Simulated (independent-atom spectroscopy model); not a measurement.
## Electron backscattering and penetration of K₂RbLuCl₆

Material: K₂RbLuCl₆, density 2.507 g/cm³ (from a DFT-relaxed cell). Monte Carlo simulation with 6000 electron tracks, free-atom Dirac elastic cross sections and the Joy-Luo stopping power; no straggling, secondaries or channelling.

Beam tilt 70° from the normal.

```
beam (keV)  backscatter coefficient  mean exit energy / beam energy  depth holding 99 % of tracks (nm)  median deposition depth (nm)  radius holding 90 % of exits (nm)
        10                     0.59                            0.81                               1000                           250                                620
        20                     0.60                            0.82                               3200                           800                               1900
        30                     0.60                            0.83                               6300                          1600                               3800
```

Run: 1.4 s of CPU time on 1 thread of Intel(R) Xeon(R) Processor @ 2.60GHz (shared host), peak memory 0.87 GiB.
